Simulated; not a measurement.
The cell whose phonons are given is a generated cell of WC: the first start was made by placing the elements on the sites of a structure type, and the end was not matched to a known phase here, so it may be hypothetical. Known forms of WC include space group No. 187.

Phonons of a relaxed structure of WC by density-functional perturbation theory (low response-accuracy setting, no LO–TO term) at Γ and zone-boundary points with q components 0 or ½ of the primitive reciprocal vectors. These are PBE (plane waves to 420 eV, PAW, scalar-relativistic) values and carry that method's errors. Γ-centred k-mesh 16×16×12, Fermi–Dirac smearing 0.05 eV. The values are rounded to 5 cm⁻¹; in metals and narrow-gap cells they move by 10 % and more with mesh and smearing.

```yaml
crystal:
  lattice:
    - [3.06252, 0.00000, 0.00000]
    - [0.00000, 3.06252, 0.00000]
    - [0.00000, 0.00000, 4.48781]
  atoms:
    - { symbol: W, position: [0.00000, 0.50000, 0.77935] }
    - { symbol: W, position: [0.50000, 0.00000, 0.22065] }
    - { symbol: C, position: [0.00000, 0.50000, 0.27500] }
    - { symbol: C, position: [0.50000, 0.00000, 0.72500] }
```

Space group P4/nmm (No. 129).

Is this structure dynamically stable at those wavevectors?

No instability shows at these points (nothing beyond 15i cm⁻¹, the threshold used here). Other wavevectors were not sampled, so this does not prove stability.

Give the phonon wavenumbers.


```
q                                wavenumbers (cm⁻¹; i marks imaginary)
-----------  ---------------------------------------------------------
Γ                        0 (×3), 65 (×2), 165, 295, 460 (×2), 510 (×3)
X (½, 0, 0)  45 (×2), 100 (×2), 130 (×2), 425 (×2), 615 (×2), 675 (×2)
M (½, ½, 0)  55 (×2), 105 (×2), 120 (×2), 460 (×2), 590 (×2), 610 (×2)
Z (0, 0, ½)    65 (×2), 75 (×2), 80, 150, 445 (×2), 520 (×2), 550, 615
```

No spin polarisation in the result.
